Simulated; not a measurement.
The end point of a relaxation of Ba. Space group P6₃/mmc (No. 194), hcp (Mg type). These are r2SCAN (plane waves to 500 eV, PAW, scalar-relativistic) values and carry that method's errors.

```xyz
2
Lattice="4.5189 0.0000 0.0000 -2.2594 3.9134 0.0000 0.0000 0.0000 7.4886" Properties=species:S:1:pos:R:3 pbc="T T T"
Ba     0.0000     2.6090     1.8722
Ba     2.2594     1.3045     5.6165
```

- Volume per atom: 66.22 Å³
- Band gap: zero (metallic)
- Density of states at the Fermi level: about 1.5 states/eV/atom (0.05 eV Fermi–Dirac broadening, 12×12×6 k-mesh)
- Shortest distance: 4.52 Å, between neighbours within a hexagonal layer 
- k-mesh: 12×12×6

No spin polarisation in the result.

The run could not lower the symmetry of its start; a shaken copy of this end point relaxes with r2SCAN to Im-3m (No. 229), 0.03 eV/atom lower.

The relaxed structure has the type that Ba is known to take under pressure; here it was relaxed at zero pressure, from a generated start.
